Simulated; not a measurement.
**Polymorphs of Ga2O3**

13 relaxations of Ga2O3 ended in 8 distinct structures. Computed with r2SCAN (plane waves to 500 eV, PAW, scalar-relativistic).

| # | space group | Pearson | type | E − E(lowest) (eV/atom) | V (Å³/atom) | gap (eV, no SOC) | coordination | runs ending here |
|---|---|---|---|---|---|---|---|---|
| 1 | C2/m | mS20 | – | 0.000 | 10.50 | 3.02 | – | 3 |
| 2 | R-3c | hR10 | corundum type | 0.018 | 9.64 | 3.57 | Ga 6, O 4 | 3 |
| 3 | Ia-3 | cI80 | bixbyite type | 0.034 | 9.94 | 3.26 | Ga 6 (octahedral) / 6, O 4 | 1 |
| 4 | Pnma | oP20 | – | 0.163 | 11.80 | 3.33 | – | 1 |
| 5 | P-3m1 | hP5 | – | 0.179 | 10.60 | 3.12 | – | 2 |
| 6 | R-3m | hR5 | – | 0.185 | 11.03 | 3.33 | – | 1 |
| 7 | Pn-3m | cP10 | – | 0.73 | 10.59 | 0.00 | – | 1 |
| 8 | P4/mbm | tP10 | – | 0.85 | 9.45 | 0.00 | – | 1 |

Coordination numbers (neighbours up to the widest gap in distance over summed covalent radii, below 1.35; n+m marks a second, longer set; metal–metal contacts left out). C2/m, mS20 is the lowest of the structures calculated here.

Space group C2/m (No. 12); a = 12.256 Å, b = 3.039 Å, c = 5.808 Å, α = 90.00°, β = 103.81°, γ = 90.00°

```json
[
 {"atom": "Ga", "site": "4i", "symmetry": "m", "x": "0.0905", "y": "0.0000", "z": "0.7948"},
 {"atom": "Ga", "site": "4i", "symmetry": "m", "x": "0.1587", "y": "0.5000", "z": "0.3145"},
 {"atom": "O", "site": "4i", "symmetry": "m", "x": "0.1642", "y": "0.0000", "z": "0.1092"},
 {"atom": "O", "site": "4i", "symmetry": "m", "x": "0.1733", "y": "0.0000", "z": "0.5635"},
 {"atom": "O", "site": "4i", "symmetry": "m", "x": "0.4963", "y": "0.0000", "z": "0.2562"}
]
```
(The calculation used a cell of 10 atoms; values per cell refer to that cell.)

Probably no minimum, since a slightly shaken restart fell lower: Pn-3m, cP10 (by 0.72 eV/atom, to R-3c). 2 runs with a doubtful electronic state, a coarser numerical grid, an end not at rest or a source that can't be used are left out. 2 generated cells of layers, chains or molecules, poorly bound without dispersion, are left out. P-3m1, hP5 and R-3m, hR5 are kept, but they too relaxed to stacks of separate O–Ga–O–Ga–O layers; with no dispersion correction, their layer spacings and volumes are uncertain. Each run could gain symmetry but not lose that of its start, so entries can be saddle points. From databases, or of a type measured for this composition: C2/m, mS20; R-3c, hR10, corundum type; the others are generated cells (placed on structure types, drawn at random, substituted or restacked) that were not matched to a known phase here. Static energies at zero pressure. Each cell has its own k-point mesh; energy differences are given only to the digits this allows. No spin polarisation in the result. Gaps of cells over 8 atoms come from the SCF mesh and high-symmetry points alone.
